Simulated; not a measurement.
# BeTe: what changed settings do

The reference input for the program (plane-wave DFT with PAW):

```yaml
crystal:
  lattice:
    - [0.0, 2.8314587876, 2.8314587876]
    - [2.8314587876, 0.0, 2.8314587876]
    - [2.8314587876, 2.8314587876, 0.0]
  atoms:
    - { symbol: Be, position: [0.0, 0.0, 0.0] }
    - { symbol: Te, position: [0.75, 0.75, 0.75] }
basis:
  ecutwfc: 420
kpoints:
  mp_grid: { grid: [4, 4, 4] }
hamiltonian:
  xc: pbe
scf:
  occupations: { method: gaussian, width: 0.1 }
output:
  forces: true
  stress: true
  eigenvalues: true
```

Command:

```bash
dft run input.yaml --threads 1 --pin off --max-ram 1331MiB --backend cpu --events-out ev --progress --plain --runs-dir out
```

The run converges in 6 SCF iterations on 8 irreducible k-points: pressure 0.46 GPa, gap on the sampled k-points 2.02 eV.

The inputs are trials, many of them unsound on purpose. Their numbers show the effect of the settings and aren't properties of the material. Each trial's input is given as a difference from the reference's; energies are extrapolated to zero smearing where there is one, and pressure is positive in compression. Charged cells sit in a uniform background, and their pressures hang on that convention.

Trial 1:

```diff
+total_charge: 2
 basis:
-  ecutwfc: 420
+  ecutwfc: 620
 hamiltonian:
-  xc: pbe
+  xc: lda
 scf:
-  occupations: { method: gaussian, width: 0.1 }
+  occupations: { method: fermi_dirac, width: "1000 K" }
+  convergence: { dr2_threshold: "1e-5 eV" }
```

The run converges in 8 SCF iterations on 8 irreducible k-points: pressure 7.38 GPa (with the neutralising background of the charged cell), no gap. It warns that the SCF threshold is loose for the forces; that the SCF threshold is loose for the stress.

Trial 2:

```diff
 crystal:
   atoms:
+    - { symbol: Be, position: [0.1390690013, -0.1323497566, 0.1067305436] }
 hamiltonian:
+  dispersion: vdw-df
 scf:
+  eigensolver: { real_solve: false }
+  max_iter: 73
```

The program refuses the input:

```text
Error: YAML parse error: error: line 16 column 15: hamiltonian.dispersion: `vdw-df` is not `none`, `rvv10`, `d3bj`, `d3bjatm`, `d4` or a map `{method: …, s8: …, a1: …, a2_bohr: …}` (numbers without units, a2 in bohr) or `{method: …, functional: …}`
```

Next try, with these keys changed back:

```diff
 hamiltonian:
-  dispersion: vdw-df
```

The run converges in 13 SCF iterations on 36 irreducible k-points: pressure 77.90 GPa, largest force 77.261 eV/Å, no gap.

Trial 3 (origin moved):

```diff
 crystal:
   atoms:
-    - { symbol: Be, position: [0.0, 0.0, 0.0] }
-    - { symbol: Te, position: [0.75, 0.75, 0.75] }
+    - { symbol: Be, position: [0.399, 0.672, 0.735] }
+    - { symbol: Te, position: [1.149, 1.422, 1.485] }
-basis:
-  ecutwfc: 420
+basis: {}
 hamiltonian:
+  pseudopotentials: { kind: nc }
 scf:
-  occupations: { method: gaussian, width: 0.1 }
+  occupations: { method: fixed }
+  n_extra_bands: 5
+  mixing: { algorithm: msr1, beta: 0.54 }
+  convergence: { dr2_threshold: "1e-12 eV" }
+  max_iter: 67
```

The run converges in 10 SCF iterations on 8 irreducible k-points: at 1800 eV, the cutoff that these potentials take when none is typed, pressure 0.51 GPa, gap on the sampled k-points 2.01 eV, on another set of potentials (valence electrons Be 4, Te 16; in the reference Be 2, Te 16).

Trial 4:

```diff
 hamiltonian:
+  dispersion: d3bj
```

The run converges in 6 SCF iterations on 8 irreducible k-points: pressure -2.05 GPa, gap on the sampled k-points 2.02 eV.

Trial 5:

```diff
 scf:
+  n_extra_bands: 2.5
+  max_iter: 84
+magnetization:
+  spin_polarized: true
+  initial_magnetization: 22
```

The program refuses the input:

```text
Error: YAML parse error: error: line 17 column 18: invalid u64
```

Next try, with these keys changed back:

```diff
 scf:
-  n_extra_bands: 2.5
```

The run converges in 14 SCF iterations on 8 irreducible k-points: the reference's energy to 0.01 meV per atom, pressure 0.46 GPa, gap on the sampled k-points 2.02 eV, cell moment 0.00 μB. It warns that the starting moments were lost.

Trial 6:

```diff
 crystal:
+  symmetry: { detect: true }
 scf:
-  occupations: { method: gaussian, width: 0.1 }
+  occupations: { method: fixed }
+  lower_state_search: "off"
```

The run converges in 6 SCF iterations on 8 irreducible k-points: the reference's energy to 0.01 meV per atom, pressure 0.46 GPa, gap on the sampled k-points 2.02 eV.

Trial 7 (one atom moved):

```diff
 crystal:
   atoms:
-    - { symbol: Be, position: [0.0, 0.0, 0.0] }
+    - { symbol: Be, position: [0.0353174838, -0.0353174838, 0.0353174838] }
 kpoints:
-  mp_grid: { grid: [4, 4, 4] }
+  mp_grid: { grid: [4, 3, 3] }
 scf:
+  convergence: { dr2_threshold: "1e-7 eV" }
```

The run converges in 6 SCF iterations on 19 irreducible k-points: energy 113 meV per atom above the reference, pressure 1.86 GPa, largest force 1.255 eV/Å, gap on the sampled k-points 1.76 eV. It warns that the SCF threshold is loose for the stress; that the mesh lowers the symmetry.

Trial 8 (volume scaled):

```diff
 crystal:
   lattice:
-    - [0.0, 2.8314587876, 2.8314587876]
-    - [2.8314587876, 0.0, 2.8314587876]
-    - [2.8314587876, 2.8314587876, 0.0]
+    - [0.0, 2.6284934983, 2.6284934983]
+    - [2.6284934983, 0.0, 2.6284934983]
+    - [2.6284934983, 2.6284934983, 0.0]
 basis:
-  ecutwfc: 420
+  ecutwfc: 340
 kpoints:
-  mp_grid: { grid: [4, 4, 4] }
+  mp_grid: { grid: [1, 1, 1], shift: [0.91, 0.74, 0.67] }
 scf:
-  occupations: { method: gaussian, width: 0.1 }
+  occupations: { method: methfessel_paxton, width: 0.12 }
```

The run converges in 7 SCF iterations on 1 irreducible k-point: energy 2.06 eV per atom above the reference, pressure 37.83 GPa, largest force 1.031 eV/Å, gap on the sampled k-points 4.60 eV. It warns that the cutoff lies under the recommended one, 420 eV for these potentials.

Trial 9:

```diff
 kpoints:
-  mp_grid: { grid: [4, 4, 4] }
+  mp_grid: { grid: [3, 2, 1] }
 scf:
-  occupations: { method: gaussian, width: 0.1 }
+  occupations: { method: fixed }
```

The run converges in 7 SCF iterations on 4 irreducible k-points: energy 1.48 eV per atom above the reference, pressure 11.89 GPa, largest force 0.143 eV/Å, gap on the sampled k-points 2.47 eV. It warns that the mesh lowers the symmetry.

Trial 10 (volume scaled):

```diff
 crystal:
   lattice:
-    - [0.0, 2.8314587876, 2.8314587876]
-    - [2.8314587876, 0.0, 2.8314587876]
-    - [2.8314587876, 2.8314587876, 0.0]
+    - [0.0, 2.8960418759, 2.8960418759]
+    - [2.8960418759, 0.0, 2.8960418759]
+    - [2.8960418759, 2.8960418759, 0.0]
 scf:
-  occupations: { method: gaussian, width: 0.1 }
+  occupations: { method: cold, width: "0.005 Ry" }
+  max_iter: 40
```

The run converges in 6 SCF iterations on 8 irreducible k-points: energy 13.4 meV per atom above the reference, pressure -2.96 GPa, gap on the sampled k-points 2.17 eV.

Wall times, where recorded: PBE+D3(BJ) single point (2 atoms), 1.7 s; PBE single point (9 runs, 2 to 3 atoms), 0.91 to 14 s each; LDA single point (2 atoms), 3.2 s. They ran on one thread (processor not recorded). Each time covers all that its run computed. The program was a development build.
